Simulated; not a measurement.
A distorted cell of VN (rock salt):

```xyz
2
Lattice="0.0000 2.0514 2.0514 2.0514 0.0000 2.0514 2.0514 2.0514 0.0000" Properties=species:S:1:pos:R:3 pbc="T T T"
N      0.0000     0.0000    -0.3280
V      2.0514     2.0514     2.0514
```

Method: r2SCAN (plane waves to 500 eV, PAW, scalar-relativistic). k mesh 16×16×16 (Γ-centred), Fermi-Dirac smearing 0.05 eV. Energies are smeared free energies. Stress and pressure are positive under compression. With partly filled bands, energies and forces of such displacements shift with the k mesh and the smearing. On this mesh the relaxed cell isn't quite at rest: it carries a pressure of -0.7 GPa (compression positive) at the zero of the scan. Relaxed VN ends ferromagnetic. VN was relaxed with its symmetry unable to fall. Other magnetic orders were not checked, so this need not be the ground state.

Q: Predict the force on every atom, in eV/Å.

A: 
```tsv
atom	Fx	Fy	Fz
N1	0.000	0.000	3.830
V2	0.000	0.000	-3.830
```

Q: Give the stress tensor in GPa and the pressure.

A: 
```
    0.4      0.0      0.0
    0.0      0.4      0.0
    0.0      0.0     57.7
```
The pressure, a third of the trace, is 19.5 GPa.

Q: In it atom 1 sits (0.000, 0.000, -0.328) Å away from its relaxed site. What is its energy relative to the relaxed cell?

A: 471 meV/cell.

(For displaced atoms, the force is minus the slope of the energy, and its curvature is a force constant, which sets phonon frequencies.)
